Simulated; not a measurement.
Data:

Mg$_{2}$BBrN$_{2}$:
```xyz
12
Lattice="4.5720 3.3086 0.0000 -4.5720 3.3086 0.0000 -2.1540 0.0000 6.1232" Properties=species:S:1:pos:R:3 pbc="T T T"
Mg     0.5565     3.9891     5.1209
Mg    -2.7105     2.6281     1.0023
Mg    -3.7875     3.9891     4.0639
Mg     1.6335     2.6281     2.0593
B     -0.5385     0.7493     1.5308
B     -1.6155     5.8679     4.5924
Br    -0.5385     4.1733     1.5308
Br    -1.6155     2.4440     4.5924
N      2.7723     4.0541     1.0906
N     -4.9263     2.5631     5.0327
N     -3.8493     4.0541     1.9711
N      1.6953     2.5631     4.1522
```

This is the r²SCAN-relaxed structure.

Question: All from plane-wave PAW r²SCAN, unless another level is named. Estimate the Bader charges.

Answer: Mg +1.72, B +2.21, Br -0.89, N -2.38 e.

Space group C2/c. The first step of the workflow began from a Materials Project structure, measured or hypothetical; the Crystallography Open Database copy checked does not list it. Its standing as an ambient phase is unchecked. Symmetry was held in the r²SCAN relaxation; its stability against distortions is not shown here.

Potentials: the later of the program's two PAW sets.
